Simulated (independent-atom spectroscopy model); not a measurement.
## Electron backscattering and penetration of LaCoSi₃

Material: LaCoSi₃, density 5.604 g/cm³ (from a DFT-relaxed cell). Monte Carlo simulation with 6000 electron tracks, free-atom Dirac elastic cross sections and the Joy-Luo stopping power; no straggling, secondaries or channelling.

Input settings:

```yaml
task: "sem"
elements: ["La", "Co", "Si"]
counts: [1, 1, 3]
density: 5.604   # g/cm^3
beam_energy: [2, 15, 50]   # keV
tilt: 0   # deg
```

Beam tilt 0° from the normal.

```
beam (keV)  backscatter coefficient  mean exit energy / beam energy  depth holding 99 % of tracks (nm)  median deposition depth (nm)  radius holding 90 % of exits (nm)
         2                     0.31                            0.70                                 47                            14                                 22
        15                     0.31                            0.70                               1000                           330                                570
        50                     0.32                            0.70                               7400                          2300                               4400
```

Run: 2.2 s of CPU time on 1 thread of Intel(R) Xeon(R) Processor @ 2.60GHz (shared host), peak memory 0.87 GiB.
